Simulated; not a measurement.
P:
```cif
data_P2
_chemical_formula_sum 'P2'
_space_group_name_H-M_alt 'P 1'
_space_group_IT_number 1
_cell_length_a 3.80505
_cell_length_b 3.80505
_cell_length_c 3.80505
_cell_angle_alpha 60.000
_cell_angle_beta 60.000
_cell_angle_gamma 60.000
loop_
_space_group_symop_operation_xyz
  'x, y, z'
loop_
_atom_site_label
_atom_site_type_symbol
_atom_site_fract_x
_atom_site_fract_y
_atom_site_fract_z
_atom_site_occupancy
P1 P 0.00000 0.00000 0.00000 1
P2 P 0.25000 0.25000 0.25000 1
```

Relaxed with PBEsol.

Problem. Decompose the optical modes at the zone centre into irreducible representations, and say which are infrared and Raman allowed.

Solution. Point group m-3m: Γ_opt = T2g. Infrared: none. Raman: T2g.

Problem. Assign frequencies (DFPT, plane-wave PAW PBEsol).

Solution. T2g 224 cm⁻¹.

Space group Fd-3m (diamond). The start of the workflow was typed in or built on a structure type; neither database checked (COD, Materials Project) lists it. It is not the phase usual at ambient conditions (space group No. 64). The PBEsol relaxation kept the symmetry of its start. At this level the phase is mechanically unstable. As this level gives no gap, phonon frequencies hold no LO–TO term and depend on the k-mesh and smearing (Fermi–Dirac, 0.1 eV here).

Potentials: the earlier of the program's two PAW sets. The files were generated under PBE; for other functionals the program regenerates the frozen cores, and for LDA and PBEsol the local potential too.
